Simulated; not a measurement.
Data sheet: Co$_{3}$W (DFT)

Co3W:
```
Co3W
1.0
    3.56466     0.00000     0.00000
    0.00000     3.56466     0.00000
    0.00000     0.00000     3.56466
Co W
3 1
Direct
  0.50000   0.50000   0.00000
  0.00000   0.50000   0.50000
  0.50000   0.00000   0.50000
  0.00000   0.00000   0.00000
```
The run is spin-polarised; directions of the spins, atom by atom: ↓ ↓ ↓ ↑.

Space group Pm-3m (No. 221), Cu3Au type; conventional cell a = 3.565 Å, b = 3.565 Å, c = 3.565 Å, α = 90.00°, β = 90.00°, γ = 90.00°.

Method: DFT-r²SCAN with PAW potentials. Structure relaxed to zero pressure with the same functional. Other levels are named where they apply.

Cell and energy:

```json
{
 "volume_per_atom": "11.32 Å³",
 "density": "13.22 g/cm³",
 "Formation energy from the elements (no fitted shifts)": "0.15 eV/atom"
}
```

Electronic structure:

```json
{
 "electronic_character": "metallic (no gap)",
 "Density of states at the Fermi level": "0.31 states/eV per atom (mean over ±0.08 eV)"
}
```

Magnetism:

```json
{
 "magnetic_order": "ferrimagnetic",
 "net_moment": "0.26 μB per atom"
}
```

Mechanics:

```json
{
 "Bulk modulus (Birch–Murnaghan fit)": "294 GPa",
 "Pressure derivative B′": "4.7"
}
```

Charges:

```json
{
  "bader_charges": "Co -0.25, W +0.76 e"
}
```

The workflow started from a Materials Project entry (that database holds measured and hypothetical structures alike); the Crystallography Open Database copy checked does not list it. COD files the formula under space group No. 194. The positive formation energy puts this cubic phase above the separate elements at this level, so it is not the stable state here. The r²SCAN relaxation kept the cubic symmetry of its start, which this spin order does not lower; whether a distortion lowers the energy is not shown. Spin order of the final state: ferrimagnetic, the only order run, not a proven ground state. Other orbital occupations within this spin state were not tried. For itinerant 3d metals, meta-GGAs of the SCAN family and hybrids are commonly reported to give too large moments. The references are the lowest solids computed at this level, not always the standard phases. Spin–orbit coupling is left out wherever it is not named.

Potentials: the later of the program's two PAW sets.
